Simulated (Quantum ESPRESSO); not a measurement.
```xyz
4
Lattice="2.0360 1.1755 6.6581 -2.0360 1.1755 6.6581 0.0000 -2.3510 6.6581" Properties=species:S:1:pos:R:3 pbc="T T T"
Na     0.0000     0.0000     5.0773
Na     0.0000     0.0000    14.8971
Br     0.0000     0.0000     9.9872
Cl     0.0000     0.0000     0.0000
```
The geometry is a computed Materials Project entry, not a measured one. It is Na2BrCl in R-3m; whether this form has been observed was not checked. Stability against distortions was not tested.

With PBE (a modified build of Quantum ESPRESSO; gradients by PAW reconstruction on its ground state; JTH PAW datasets, 30 Ha):

```
quantity         PBE
-------------  -----
Vzz Br (a.u.)  0.229
```

Cores are frozen. Against all-electron runs on small test molecules, this scheme's |Vzz| missed by −5 % on Br, −3 to −9 % on Cl. The structure is static (0 K, no zero-point motion).

Q: What does the LDA, on its own JTH datasets and the same geometry, give?

A: 
```
quantity         LDA  LDA − PBE
-------------  -----  ---------
Vzz Br (a.u.)  0.244     +0.015
```

As single numbers, gradients under 0.02 a.u. lie near what cutoff and mesh leave (some 0.003 a.u. in our sweeps).
